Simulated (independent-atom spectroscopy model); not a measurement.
## Electron backscattering and penetration of Y₃SiCuS₇

Material: Y₃SiCuS₇, density 3.975 g/cm³ (from a DFT-relaxed cell). Monte Carlo simulation with 6000 electron tracks, free-atom Dirac elastic cross sections and the Joy-Luo stopping power; no straggling, secondaries or channelling.

Beam tilt 70° from the normal.

```csv
beam (keV),backscatter coefficient,mean exit energy / beam energy,depth holding 99 % of tracks (nm),median deposition depth (nm),radius holding 90 % of exits (nm)
10,0.57,0.80,620,150,400
25,0.58,0.81,2800,730,1800
30,0.58,0.81,3800,980,2500
```

Run: 1.6 s of CPU time on 1 thread of Intel(R) Xeon(R) Processor @ 2.60GHz (shared host), peak memory 0.87 GiB.
